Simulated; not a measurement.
Fields on a plane of Cu3Sn (space group P6_3/mmc)

```yaml
crystal:
  lattice:
    - [5.48113, 0.00000, 0.00000]
    - [-2.74057, 4.74680, 0.00000]
    - [0.00000, 0.00000, 4.25397]
  atoms:
    - { symbol: Cu, position: [0.15570, 0.84430, 0.75000] }
    - { symbol: Cu, position: [0.84430, 0.15570, 0.25000] }
    - { symbol: Cu, position: [0.31139, 0.15570, 0.25000] }
    - { symbol: Cu, position: [0.68861, 0.84430, 0.75000] }
    - { symbol: Cu, position: [0.15570, 0.31139, 0.75000] }
    - { symbol: Cu, position: [0.84430, 0.68861, 0.25000] }
    - { symbol: Sn, position: [0.33333, 0.66667, 0.25000] }
    - { symbol: Sn, position: [0.66667, 0.33333, 0.75000] }
```

The slice is a (-1 1 0 0) plane (indices of the conventional cell) through the point (0.844, 0.689, 0.250) (fractional), spanned by u = [001] and v = [110] in vectors of this cell: u (4.25 Å) and v (5.48 Å, at 90° to u). It covers one period; positions are fractions (u, v).

Atoms on it: Cu at (0.00, 0.47); Cu at (0.00, 0.00). Other atoms lie within 1 Å of the plane.

Level of theory: PBEsol (plane waves to 420 eV, PAW, scalar-relativistic). k mesh 10×10×11. Inside the PAW spheres the values are not all-electron values, and peaks at nuclei hang on which shells count as valence. Cu3Sn is run without spin polarisation. Cu3Sn was relaxed with its symmetry unable to fall. This structure of Cu3Sn comes from the Materials Project and wasn't matched to a measured cell, so whether it has been observed is unchecked.

```
|xxxxxx=#%@@%%%%@@%#=xxxxx|
|xxxxxx+#%%######%%#+xxxxx|
|xxxxxx*###*+==+*###*xxxxx|
|xxxxx+*#*+-.  .-+*#*+xxxx|
|xxxx+*#*+:      :+*#*+xxx|
|==+*###+-  xxxx  -+###*+=|
|#%%%%%#+. xxxxxx .+#%%%%%|
|@@@@@%#=  xxxxxx  =#%@@@@|
|@@@@@%#=  xxxxxx  =#%@@@@|
|%%%%%%#+. xxxxxx .+#%%%%%|
|==+##%#+-  xxxx  -+#%##+=|
|xxx:+##*=:      :=*##+:xx|
|xxxxx+*#*+-.  .-+*#*+xxxx|
|xxxxxx*##**+==+**##*xxxxx|
|xxxxxx+#%%##**##%%#+xxxxx|
|xxxxxx=#%@@%%%%@@%#=xxxxx|
|xxxxxx-#@@@@@@@@@@#-xxxxx|
|xxxxxx=#@@@@%%@@@@#=xxxxx|
|xxxxxx+%@@%%##%%@@%+xxxxx|
|xxxxxx#%%%#*++*#%%%#xxxxx|
|xxxxx*%%%*=xxxx=*%%%*xxxx|
|xxxx*%%%#+xxxxxx+#%%%*xxx|
|-=+#%@@%*xxxxxxxx*%@@%#+=|
|##%%@@@%*xxxxxxxx*%@@@%%#|
|##%%@@@%*xxxxxxxx*%@@@%%#|
|==+#%@@%*xxxxxxxx*%@@%#+=|
|xxxx*%%%#=xxxxxx=#%%%*xxx|
|xxxxx*%%%*=xxxx=*%%%*xxxx|
|xxxxxx#%%%#*++*#%%%#xxxxx|
|xxxxxx+%@@%%##%%@@%+xxxxx|
|xxxxxx=#@@@@%%@@@@#=xxxxx|
|xxxxxx-#@@@@@@@@@@#-xxxxx|
```
Scale: ten equal steps from 0.00 (start of ' ') to 8.79 (end of '@'), in the order ' .:-=+*#%@'. Values: electrostatic potential energy of an electron, from the cell's mean, in eV. The map has 25 points along u (one character each, u = 0 at the left) and 32 along v (v = 0 in the bottom row). Points within 1 Å of a nucleus are blanked (x), as the pseudised field means little there. Values under 0 eV are set to 0. The zero, the cell's mean, hangs on the PAW cores.

```tsv
v \ u	0.00	0.12	0.24	0.36	0.48	0.60	0.72	0.84	0.96
0.88	0.22	0.17	0.26	0.36	0.31	0.33	0.34	0.17	0.21
0.75	0.21	0.25	0.33	0.29	0.29	0.29	0.31	0.28	0.22
0.62	0.17	0.16	0.30	0.32	0.29	0.30	0.35	0.18	0.17
0.50	x	0.31	0.17	0.36	0.37	0.38	0.24	0.21	x
0.38	0.35	0.20	0.20	0.23	0.18	0.20	0.26	0.18	0.32
0.25	0.21	0.24	0.25	0.16	0.20	0.17	0.20	0.26	0.22
0.12	0.22	0.17	0.23	0.19	0.17	0.17	0.25	0.17	0.21
0.00	x	0.34	0.17	0.34	0.33	0.34	0.23	0.21	x
```

Values: electron localisation function (ELF). Points within 0.5 Å of a nucleus are blanked (x), as the pseudised field means little there.

| Quantity | Value |
|---|---|
| Density on the Cu–Cu line (2.56 Å) at its midpoint | 0.27 e/Å³ |
| ELF at that point | 0.2 |
